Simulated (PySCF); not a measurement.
A molecule has these computed properties:

```
Property                                                                                                Result
--------------------------------------------------------------------------------------------------  ----------
highest occupied level (PBE/def2-TZVPD, PySCF; gas phase, geometry B3LYP-D3(BJ)/def2-TZVPD)           -5.69 eV
dipole moment (r2SCAN/def2-TZVPD, PySCF; gas phase, geometry B3LYP-D3(BJ)/def2-TZVPD)                   0.76 D
orbital gap (r2SCAN/def2-TZVPD, PySCF; gas phase, geometry B3LYP-D3(BJ)/def2-TZVPD)                    2.32 eV
mean static polarisability (PBE/def2-TZVPD, PySCF; gas phase, geometry B3LYP-D3(BJ)/def2-TZVPD)     50.6 bohr³
orbital gap (PBE/def2-TZVPD, PySCF; gas phase, geometry B3LYP-D3(BJ)/def2-TZVPD)                       1.91 eV
highest occupied level (r2SCAN/def2-TZVPD, PySCF; gas phase, geometry B3LYP-D3(BJ)/def2-TZVPD)        -5.92 eV
dipole moment (PBE/def2-TZVPD, PySCF; gas phase, geometry B3LYP-D3(BJ)/def2-TZVPD)                      0.82 D
mean static polarisability (r2SCAN/def2-TZVPD, PySCF; gas phase, geometry B3LYP-D3(BJ)/def2-TZVPD)  49.2 bohr³
```

Identify it.
A. ClSn+ (SMILES [Cl][Sn+])
B. H2Sn (SMILES [SnH2])
C. Cl3Sn+ (SMILES [Cl][Sn+]([Cl])[Cl])
D. Cl3Sn (SMILES [Cl][Sn]([Cl])[Cl], multiplicity 2)

B, H2Sn (SMILES [SnH2]). The others differ: Cl3Sn+ (SMILES [Cl][Sn+]([Cl])[Cl]) has highest occupied level -13.70 eV (PBE/def2-TZVPD, PySCF; gas phase, geometry PBE0-D3(BJ)/def2-SVP) and orbital gap 3.20 eV (PBE/def2-TZVPD, PySCF; gas phase, geometry PBE0-D3(BJ)/def2-SVP); Cl3Sn (SMILES [Cl][Sn]([Cl])[Cl], multiplicity 2) has dipole moment 1.94 D (PBE/def2-TZVPD, PySCF; gas phase, geometry PBE0-D3(BJ)/def2-SVP) and mean static polarisability 92.0 bohr³ (PBE/def2-TZVPD, PySCF; gas phase, geometry PBE0-D3(BJ)/def2-SVP); ClSn+ (SMILES [Cl][Sn+]) has highest occupied level -14.32 eV (r2SCAN/def2-TZVPD, PySCF; gas phase, geometry PBE0-D3(BJ)/def2-TZVP) and orbital gap 4.68 eV (r2SCAN/def2-TZVPD, PySCF; gas phase, geometry PBE0-D3(BJ)/def2-TZVP).
